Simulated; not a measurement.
WC (rock salt), relaxed and computed with several functionals (plane waves, PAW).

```tsv
functional	a (Å)	ΔH_f (eV/atom)	B₀ by P(V) fit (GPa)	K_Hill (GPa)	G_Hill (GPa)	highest Γ mode, no LO–TO term (cm⁻¹)	Θ_D (K)
LDA	4.323	0.20	405	406	187	425	524
PBEsol	?	?	?	?	?	?	?
r²SCAN	4.365	0.31	382	382	180	372	517
```

Question: Complete the blanks.

Answer: 
- PBEsol, a (Å): 4.346
- PBEsol, ΔH_f (eV/atom): 0.21
- PBEsol, B₀ by P(V) fit (GPa): 390
- PBEsol, K_Hill (GPa): 390
- PBEsol, G_Hill (GPa): 181
- PBEsol, highest Γ mode, no LO–TO term (cm⁻¹): 416
- PBEsol, Θ_D (K): 517

Not the usual ambient phase: WC, rock salt. All cells were relaxed under the symmetry of their starts (and spin orders); stability against distortions was not tested throughout. Named crystals with no word on spin ran without spin polarisation. Spin–orbit coupling is left out wherever it is not named.

Potentials: the earlier of the program's two PAW sets. The files were generated under PBE; for other functionals the program regenerates the frozen cores, and for LDA and PBEsol the local potential too.

The program is a plane-wave DFT code.

Formation energies count from the lowest solids of the elements computed at the same level, not from gases.
